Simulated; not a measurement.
Given:

Sc3InN:
```
Sc3InN
1.0
    4.41551     0.00000     0.00000
    0.00000     4.41551     0.00000
    0.00000     0.00000     4.41551
In N Sc
1 1 3
Direct
  0.00000   0.00000   0.00000
  0.50000   0.50000   0.50000
  0.50000   0.50000   0.00000
  0.00000   0.50000   0.50000
  0.50000   0.00000   0.50000
```

This is the PBEsol-relaxed structure.

Problem. All from the unnamed program at the PBEsol level (PAW), unless another level is named. Give the electronic character.

Solution. metallic (no gap).

Problem. What about the density of states at the Fermi level?

Solution. 0.46 states/eV per atom (mean over ±0.08 eV).

Problem. Predict the formation energy from the elements (no fitted shifts).

Solution. -1.23 eV/atom.

Problem. Predict the gap with spin–orbit coupling.

Solution. none (metallic).

Space group Pm-3m (anti-perovskite). The workflow started from an entry of the Crystallography Open Database (COD). Its standing as an ambient phase is unchecked. The cell was relaxed with PBEsol under the symmetry of its start; its stability against distortions is not shown here. The run is not spin-polarised. With an odd number of electrons in the cell and no spin polarisation, the count alone makes it a metal. The references are the lowest solids computed at this level, not always the standard phases (solids in place of the gases). Scalar-relativistic: spin–orbit coupling is off unless named, which matters more the heavier the elements.

Potentials: the later of the program's two PAW sets.
